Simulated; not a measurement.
The cell whose phonons are given is a generated cell of TiAl: the first start was made by placing the elements on the sites of a structure type, and the end was not matched to a known phase here, so it may be hypothetical. Known forms of TiAl include space group No. 123.

Phonons of a relaxed structure of TiAl by density-functional perturbation theory (low response-accuracy setting, no LO–TO term) at Γ and zone-boundary points with q components 0 or ½ of the primitive reciprocal vectors. Calculation: PBE (plane waves to 420 eV, PAW, scalar-relativistic). Γ-centred k-mesh 6×10×8, Fermi–Dirac smearing 0.05 eV. The values are rounded to 5 cm⁻¹; in metals and narrow-gap cells they move by 10 % and more with mesh and smearing.

```xyz
8
Lattice="6.7882 0.0000 0.0000 0.0000 3.8454 0.0000 0.0000 0.0000 5.2923" Properties=species:S:1:pos:R:3 pbc="T T T"
Ti     2.1940     2.8841     3.3304
Ti     5.5881     2.8841     4.6081
Ti     4.5943     0.9614     1.9619
Ti     1.2002     0.9614     0.6842
Al     3.1064     2.8841     0.7875
Al     6.5006     2.8841     1.8587
Al     3.6818     0.9614     4.5048
Al     0.2877     0.9614     3.4336
```

Space group Pnma (No. 62).

| q | wavenumbers (cm⁻¹; i marks imaginary) |
|---|---|
| Γ | 0 (×3), 55, 115, 140, 160, 195, 200, 215, 225, 235, 265, 270 (×2), 290, 310, 315, 325, 335, 360, 370, 395, 410 |
| X (½, 0, 0) | 25 (×2), 110 (×2), 135 (×2), 170 (×2), 175 (×4), 280 (×2), 305 (×2), 315 (×4), 365 (×2), 400 (×2) |
| Y (0, ½, 0) | 50i (×2), 100 (×2), 135 (×2), 180 (×2), 190 (×2), 220 (×2), 260 (×2), 265 (×2), 285 (×2), 315 (×2), 385 (×2), 400 (×2) |
| S (½, ½, 0) | 100 (×4), 130 (×4), 205 (×4), 275 (×4), 295 (×4), 395 (×4) |

It is dynamically unstable: imaginary modes at Y (0, ½, 0) (50i cm⁻¹).

Following the mode at Y (0, ½, 0) (one member of a degenerate set): The pattern moves Ti by 1.00, Al by 0.87 (largest amplitude of each element, relative to the largest of all) and lowers the symmetry to Pc (No. 7) in a cell of 16 atoms. On relaxation it does not go back: it reaches P2₁/c (No. 14), 0.02 eV/atom below the parent; volume -0.5 %.

Space group P2₁/c (No. 14); a = 6.700 Å, b = 5.235 Å, c = 10.251 Å, α = 90.00°, β = 130.10°, γ = 90.00°

```
atom  site  symmetry       x       y       z
----  ----  --------  ------  ------  ------
Ti      4e         1  0.1423  0.8437  0.3347
Ti      4e         1  0.2358  0.1138  0.0687
Al      4e         1  0.3790  0.3155  0.3797
Al      4e         1  0.2159  0.6225  0.1303
```

No spin polarisation in the result.
